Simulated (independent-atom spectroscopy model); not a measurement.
**X-ray reflectivity of BN / CeO₂ / Al₂O₃ / MgO**

Simulated: specular X-ray reflectivity by Parratt recursion with Névot-Croce roughness and Henke factors; no beam divergence or background; θ is the grazing angle of incidence, not 2θ. Photon energy 10000 eV; layers from the top.

```csv
layer,density (g/cm³),thickness (nm),roughness of its top (nm)
BN,1.97,1.77,0.45
CeO₂,7.04,9.47,0.45
Al₂O₃,3.85,18.1,0.26
MgO,3.58,substrate,0.21
```

(θ (°), log₁₀ R): (0.080, -0.02), (0.110, -0.03), (0.140, -0.04), (0.170, -0.05), (0.200, -0.07), (0.230, -0.14), (0.260, -0.29), (0.290, -0.43), (0.320, -0.64), (0.350, -0.94), (0.380, -1.27), (0.410, -1.67), (0.440, -2.22), (0.470, -2.55), (0.500, -2.40), (0.530, -2.34), (0.560, -2.32), (0.590, -2.33), (0.620, -2.41), (0.650, -2.59), (0.680, -2.87), (0.710, -3.19), (0.740, -3.56), (0.770, -4.23), (0.800, -4.73), (0.830, -3.97), (0.860, -3.71), (0.890, -3.65), (0.920, -3.65), (0.950, -3.63), (0.980, -3.65), (1.010, -3.75), (1.040, -3.95), (1.070, -4.20), (1.100, -4.45), (1.130, -4.74), (1.160, -5.28), (1.190, -5.89), (1.220, -5.07), (1.250, -4.71)

The reflectivity stays below one half from 0.29° on. Away from its ends the grid shows 3 minima deeper than 0.02 in log₁₀ R, and log₁₀ R is -4.7 at 1.25°.
